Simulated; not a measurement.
# CmCo₂ (MoSi2-type structure)

Method: PBE+U (U_eff = 4 eV on Cm 5f), scalar-relativistic; collinear spin; PAW, 420 eV, Γ-centred 8×8×8 mesh, 0.05 eV Gaussian smearing. The datasets are the program's generated set soft_2.

```xyz
3
Lattice="-1.6103 1.6103 5.0069 1.6103 -1.6103 5.0069 1.6103 1.6103 -5.0069" Properties=species:S:1:pos:R:3 pbc="T T T"
Cm    0.0000    0.0000    0.0000
Co    0.0000    0.0000    2.9172
Co    0.0000    0.0000    7.0966
```

This is a trial structure made by placing the elements on a prototype's sites, so it needn't be the stable form.

Starting moments (μB, in the order of the atoms): 7.67, -1.75, -1.75.

The open shells were started in several ways at this geometry:
- carried from the relaxation
- from atoms, symmetry kept, no search for lower states
- from atoms, default search
- typed occupation matrices (real harmonics drawn at random), symmetry off
- from atoms, wider search

Question: Do they end in different states?

Answer: No. All 5 end within 0.5 meV/atom, with a gap of zero (metallic), spin moments Cm 6.97; Co -1.58 μB and occupations Cm1 up: 0.99 0.99 0.99 0.99 1.00 1.00 1.00; Cm1 down: 0.01 0.01 0.01 0.01 0.01 0.01 0.01.

Open d and f shells can converge to several self-consistent states; this is the one that the run reached. No spin–orbit coupling, a notable omission for heavy elements. Site moments are of spin, integrated over atomic spheres. The k-mesh is coarse, so small energy differences aren't converged.

Time and hardware: 6 of the runs behind this (inputs of 3 atoms) needed 13 s to 2 min of wall time each (median 21 s), on 2 threads (processor not recorded). The program was a development build.
